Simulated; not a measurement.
Given:

ZnCu₂SiTe₄:
```yaml
crystal:
  lattice:
    - [-2.99922, 2.99922, 5.98518]
    - [2.99922, -2.99922, 5.98518]
    - [2.99922, 2.99922, -5.98518]
  atoms:
    - { symbol: Zn, position: [0.00000, 0.00000, 0.00000] }
    - { symbol: Si, position: [0.50000, 0.50000, 0.00000] }
    - { symbol: Cu, position: [0.75000, 0.25000, 0.50000] }
    - { symbol: Cu, position: [0.25000, 0.75000, 0.50000] }
    - { symbol: Te, position: [0.38851, 0.86721, 0.00000] }
    - { symbol: Te, position: [0.13279, 0.13279, 0.52130] }
    - { symbol: Te, position: [0.86721, 0.38851, 0.00000] }
    - { symbol: Te, position: [0.61149, 0.61149, 0.47870] }
```

This is the HSE06-relaxed structure.

All from DFT-HSE06 with PAW potentials, unless another level is named. Predict the band gap.

1.11 eV (indirect).

Give the smallest direct gap on the standard path.

1.16 eV.

Predict the valence-band maximum.

at Γ.

Predict the conduction-band minimum.

at X (2 equivalent valleys).

Space group I-42m. The workflow started from a Materials Project entry (that database holds measured and hypothetical structures alike); the Crystallography Open Database copy checked does not list it. Whether it is the stable phase at ambient conditions was not checked. Symmetry was held in the HSE06 relaxation; its stability against distortions is not shown here. No spin polarisation was allowed. The hybrid was solved on a coarse mesh, the path and, where they were found, the r²SCAN edge points; its band edges are the extreme levels among these. Scalar-relativistic: spin–orbit coupling is off unless named, which matters more the heavier the elements.

Potentials: the later of the program's two PAW sets.
